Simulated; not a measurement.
One crystal and one scan (energy over volume and axial ratio) at two levels, PBE (plane waves to 420 eV, PAW, scalar-relativistic) and PBEsol (plane waves to 420 eV, PAW, scalar-relativistic), each from its own relaxed cell and on its own mesh. The cell shown is that of PBE.

MgO (rock salt)

```
CELL_PARAMETERS angstrom
      0.00000     2.12687     2.12687
      2.12687     0.00000     2.12687
      2.12687     2.12687     0.00000
ATOMIC_POSITIONS crystal
  O  0.00000 0.00000 0.00000
  Mg 0.50000 0.50000 0.50000
```

The relaxed cell is deformed in two ways at once: its volume V is scaled, and at that volume it is stretched along z (the c axis of the conventional cell) so that c/a changes. Fractional atomic positions are held.

The energy includes the smearing's −TS. MgO was relaxed with its symmetry unable to fall. The PBEsol relaxation began in P3_121 and ended in rock salt (Fm-3m); the PBE relaxation began in rock salt. Percentages come from the unrounded values.

```csv
quantity,PBE,PBEsol,PBE − PBEsol
Lattice constant a (Å),4.254,4.214,+0.040 (+0.9 %)
"Band gap of the relaxed cell, no spin-orbit coupling (eV)",4.46,4.62,-0.16 (-3.4 %)
"Shear modulus C′ = (C11 − C12)/2 (fit, atoms clamped) (GPa)",89,101,-12 (-13 %)
```

PBE gives the higher value for: lattice constant a. PBE gives the lower value for: band gap of the relaxed cell, no spin-orbit coupling; shear modulus C′.

(Under strain, the slope of the energy per volume gives the stress and its curvature an elastic modulus.)
